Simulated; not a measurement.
**Formation energy of fluorite-structured ThN2**

Method: PBEsol, scalar-relativistic; no spin polarisation; PAW, 420 eV, Γ-centred 10×10×10 mesh, 0.05 eV Gaussian smearing; PAW files: the program's generated set soft_2.

This is a trial structure made by placing the elements on a prototype's sites, so it needn't be the stable form.

Symmetry: Fm-3m, No. 225, cubic system. Conventional cell: a = 5.617 Å, b = 5.617 Å, c = 5.617 Å, α = 90.00°, β = 90.00°, γ = 90.00°. Th (site symmetry m-3m) is surrounded by 8 N at 2.43 Å. N (site symmetry -43m) has 4 Th at 2.43 Å as nearest neighbours. (Shells end 15 % past the nearest neighbour.)

The elements were computed in their standard states (gases as isolated molecules) with the same datasets, cutoff and functional (metals past bismuth relaxed, though not below 94.5 % of their measured volumes, the rest of the way estimated from pressure and bulk modulus). Total energies depend on the potentials used, so only differences within one code and one set of settings carry meaning.

Energy of the relaxed cell (3 atoms, smearing extrapolated to zero): -13814.987 eV. Elements, in eV/atom: Th -13056.138, N -378.472.

Q: What is the formation energy?

A: [-13814.987 − (1 × -13056.138 + 2 × -378.472)] / 3 = -0.64 eV/atom, or -61 kJ per mole of atoms.

The value is for 0 K, without zero-point energy and without any correction for the binding of gas molecules. The functional's error in the binding of N₂ enters directly. A negative value shows stability against the elements alone, not against other compounds or structures.

A formal count (Th⁴⁺, N³⁻) falls 2 electrons a formula unit short of closing the anions' shells, so the anion bands keep holes, which fits the metal found.

These numbers lack spin–orbit coupling.

Timing: 5 of the runs behind this (PBEsol single point; inputs of 3 atoms) took 0.6 to 2.1 s of wall time each (median 0.62 s), on 4 threads of Arm Neoverse V2. Launch command: `dft run input.yaml --threads 4 --pin off --max-ram 4096MiB --backend cpu --events-out ev --progress --plain --runs-dir out`. The hosts were shared with other jobs. The program was a development build.
